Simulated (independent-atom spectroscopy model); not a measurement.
X-ray reflectivity of Al / Si

Model calculation of the specular X-ray reflectivity by Parratt recursion with Névot-Croce roughness and Henke factors; no beam divergence or background; θ is the grazing angle of incidence, not 2θ. Photon energy 10000 eV; layers from the top.

```csv
layer,density (g/cm³),thickness (nm),roughness of its top (nm)
Al,2.32,39.1,0.33
Si,2.33,substrate,0.84
```

```tsv
θ (°)	log₁₀ R
0.07	0.00
0.09	-0.01
0.11	-0.01
0.13	-0.01
0.15	-0.02
0.17	-0.04
0.19	-0.68
0.21	-1.07
0.23	-1.38
0.25	-1.51
0.27	-1.73
0.29	-1.94
0.31	-2.03
0.33	-2.14
0.35	-2.31
0.37	-2.44
0.39	-2.50
0.41	-2.58
0.43	-2.72
0.45	-2.83
0.47	-2.87
0.49	-2.93
0.51	-3.04
0.53	-3.14
0.55	-3.19
0.57	-3.23
0.59	-3.31
0.61	-3.41
0.63	-3.46
0.65	-3.49
0.67	-3.54
0.69	-3.63
0.71	-3.70
0.73	-3.72
0.75	-3.76
0.77	-3.83
0.79	-3.90
0.81	-3.94
0.83	-3.97
0.85	-4.02
0.87	-4.09
0.89	-4.14
0.91	-4.16
0.93	-4.19
0.95	-4.25
0.97	-4.31
0.99	-4.34
1.01	-4.37
1.03	-4.41
1.05	-4.47
```

The reflectivity stays below one half from 0.19° on. Away from its ends the grid shows no minima deeper than 0.02 in log₁₀ R, and log₁₀ R is -4.5 at 1.05°.
